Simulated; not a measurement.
The relaxed structure here is a generated cell of Cd: the first start was made by placing the elements on the sites of a structure type, and the end was not matched to a known phase here, so it may be hypothetical. Known forms of Cd include space group No. 194.

The end point of a relaxation of Cd. Calculation: r2SCAN (plane waves to 500 eV, PAW, scalar-relativistic).

```
CELL_PARAMETERS angstrom
     -2.91986     2.91986     1.44054
      2.91986    -2.91986     1.44054
      2.91986     2.91986    -1.44054
ATOMIC_POSITIONS crystal
  Cd 0.75000 0.25000 0.50000
  Cd 0.00000 0.00000 0.00000
```

### Question
Find the space group and the Wyckoff positions (tolerance 0.01 Å).

### Answer
Space group I4₁/amd, origin choice 1 (No. 141); a = 5.8397 Å, b = 5.8397 Å, c = 2.8811 Å, α = 90.00°, β = 90.00°, γ = 90.00°

```
atom  site  symmetry       x       y       z
----  ----  --------  ------  ------  ------
Cd      4a      -4m2  0.0000  0.0000  0.0000
```

This is the AFLOW prototype A_tI4_141_a (A5, as in Sn).

### Question
Give the shortest distances between elements (the closest pairs, up to four, under 3.6 Å).

### Answer
Cd–Cd 2.88 Å.

```yaml
volume_per_atom: 24.56 Å³
band_gap: no gap (metallic)
Density of states at the Fermi level: about 0.41 states/eV/atom (0.05 eV Fermi–Dirac broadening, 18×18×18 k-mesh)
```

No spin polarisation in the result.

The run could not lose the symmetry of its start, so the end can be a saddle point.

All atoms sit on sites fixed by symmetry, so only the cell could relax.
